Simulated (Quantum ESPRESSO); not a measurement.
```xyz
6
Lattice="-2.1502 2.1502 3.3933 2.1502 -2.1502 3.3933 2.1502 2.1502 -3.3933" Properties=species:S:1:pos:R:3 pbc="T T T"
B      2.1502     0.0000     1.6967
P      0.0000     0.0000     0.0000
O      1.1167     0.6285     0.8629
O      0.6285     3.1837    -0.8629
O      1.0335     1.5217     4.2563
O      1.5217    -1.0335     2.5304
```
The cell was made here from a computed Materials Project entry: strained by +2 % along the unique axis and by -1 % across it, atoms relaxed (PBE without dispersion, pw.x of a modified build of Quantum ESPRESSO, symmetry kept). The parent is BPO4 in I-4; whether this form has been observed was not checked. Stability against distortions was not tested.

A lattice sum over point charges, one formal value an element (B +3, P +5, O -2), with no Sternheimer factor, costs far less than a self-consistent run. Taken along the main axis of each site's self-consistent tensor, it gives:

```
site                  V along that axis, point charges (a.u.)
--------------------  ---------------------------------------
P (atom 2)                                              0.020
O (atoms 3, 4, 5, 6)                                    0.456
```

Task: How do the values of PBE PAW (JTH datasets; density from pw.x of Quantum ESPRESSO, gradients reconstructed from it by a script) compare?

Result: 
```csv
site,"Vzz, PAW (a.u.)",PAW over point charges
P,-0.078,-3.9
O,1.277,2.8
```
Along that axis the sign differs on P.  Cores are frozen. Against all-electron runs on small test molecules, this scheme's |Vzz| missed by −2 to +6 % on O. P had no test against all-electron runs.
